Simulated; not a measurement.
# Calculated field gradients at the nuclei for NaP₂H₅O₆

The cell is a Materials Project structure (computed, not necessarily an observed phase).

```
Na H P O
1.0
     5.23316   -2.98322    0.00000
     5.23316    2.98322    0.00000
    -0.14588    0.00000    9.88780
Na H P O
2 10 4 12
Direct
  0.01509 0.97988 0.50982
  0.97988 0.01509 0.00982
  0.33191 0.33622 0.04407
  0.33622 0.33191 0.54407
  0.67119 0.66587 0.95928
  0.66587 0.67119 0.45928
  0.33107 0.02159 0.76841
  0.02410 0.64944 0.77009
  0.64944 0.02410 0.27009
  0.02159 0.33107 0.26842
  0.35941 0.67398 0.22406
  0.67398 0.35941 0.72406
  0.34325 0.33151 0.90294
  0.33151 0.34325 0.40294
  0.67885 0.66787 0.10100
  0.66787 0.67885 0.60100
  0.26134 0.13122 0.86096
  0.12566 0.61203 0.86403
  0.60898 0.26349 0.85664
  0.61203 0.12566 0.36403
  0.13122 0.26134 0.36096
  0.26349 0.60898 0.35664
  0.72848 0.88190 0.14590
  0.87604 0.39606 0.14802
  0.39178 0.73777 0.13477
  0.39606 0.87604 0.64802
  0.88190 0.72848 0.64590
  0.73777 0.39178 0.63477
```

Sites (sets of like atoms) are named by element and the number of their first atom in this list.

All values are calculated (DFT, r2SCAN, plane waves and PAW, scalar-relativistic, 500 eV cutoff, Γ-centred 4×4×2 k-points, Fermi–Dirac smearing 0.02 eV), not measured.

C_Q = eQV_zz/h, which is 24.18 MHz for Q = 1 b and V_zz = 10²¹ V/m²; η = (V_xx − V_yy)/V_zz. Directions are in the Cartesian axes of the cell vectors above, for the atom listed; none is given where the gradient is under 0.02 or η is above 0.95.

```csv
site,first atom,first shell,V_zz (10²¹ V/m²),η,"direction of V_zz (x, y, z)"
Na,1,6 O at 2.45–2.61 Å,0.22,0.21,-0.45 -0.20 0.87
H3,3,1 P at 1.40 Å; also 2 O at 2.32–2.33 Å,1.71,0.01,-0.03 0.03 1.00
H5,5,1 P at 1.40 Å; also 1 O at 2.31 Å,1.68,0.02,0.01 -0.01 1.00
H7,7,1 O at 1.08 Å; also 1 O at 1.41 Å,1.17,0.14,0.16 0.50 0.85
H8,8,1 O at 1.07 Å; also 1 O at 1.43 Å,1.32,0.13,0.31 -0.36 0.88
H11,11,1 O at 1.03 Å; also 1 O at 1.57 Å,2.10,0.11,-0.49 -0.11 0.86
P13,13,"1 H at 1.40 Å, 3 O at 1.51–1.57 Å",-4.01,0.94,-0.30 0.30 0.91
P15,15,"1 H at 1.40 Å, 3 O at 1.52–1.60 Å",4.30,0.36,-0.69 0.70 0.19
O17,17,"1 H at 1.08 Å, 1 P at 1.57 Å, angle 120°; also 1 Na at 2.61 Å",10.68,0.74,0.73 0.39 0.56
O18,18,"1 H at 1.07 Å, 1 P at 1.57 Å, angle 121°; also 1 Na at 2.55 Å",10.83,0.79,0.00 0.82 -0.57
O19,19,"1 P at 1.51 Å; also 1 H at 1.57 Å, 1 Na at 2.47 Å",8.06,0.37,0.73 -0.60 -0.33
O23,23,"1 P at 1.52 Å; also 1 H at 1.43 Å, 1 Na at 2.46 Å",8.40,0.47,0.85 0.37 0.36
O24,24,"1 P at 1.53 Å; also 1 H at 1.41 Å, 1 Na at 2.45 Å",8.55,0.41,0.18 0.91 -0.39
O25,25,"1 H at 1.03 Å, 1 P at 1.60 Å, angle 119°; also 1 Na at 2.49 Å",11.49,0.86,0.72 -0.35 -0.60
```

At H3, H5, O19, O23 and O24 V_zz points along its bond to P (within 7°) in each case. At H7, H8 and H11 V_zz points along its bond to O (within 2°) in each case. At O17 V_zz runs parallel to the line that joins its two neighbours (within 8°).

The largest force is 0.5 eV/Å, so the atoms aren't at the calculated equilibrium and relaxing them would move these values. Where η is near 1 the sign of V_zz means little.

Time and hardware: the run behind this (28 atoms in its input) took 2 min on one thread of Arm Neoverse V1. The command was `dft run input.yaml --threads 1 --pin off --max-ram 2560MiB --backend cpu --events-out ev --progress --plain --runs-dir out`. The host was shared with other jobs. The program was a development build.
